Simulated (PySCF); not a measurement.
**Data sheet of BrClF2Ge (SMILES [F][Ge]([F])([Cl])[Br])**

**Molecular properties.** Dipole moment: 1.56 D (M06-2X/def2-TZVP, PySCF) [1]. Dipole moment: 1.40 D (PBE/def2-TZVP, PySCF) [1]. Highest occupied level: -10.86 eV (M06-2X/def2-TZVP, PySCF) [1]. Highest occupied level: -8.20 eV (PBE/def2-TZVP, PySCF) [1]. Mean static polarisability: 54.9 bohr³ (M06-2X/def2-TZVP, PySCF) [1]. Mean static polarisability: 58.6 bohr³ (PBE/def2-TZVP, PySCF) [1]. Orbital gap: 9.75 eV (M06-2X/def2-TZVP, PySCF) [1]. Orbital gap: 4.87 eV (PBE/def2-TZVP, PySCF) [1].

[1] gas phase, geometry TPSSh-D3(BJ)/def2-SVP.

Read each number with its level of theory.
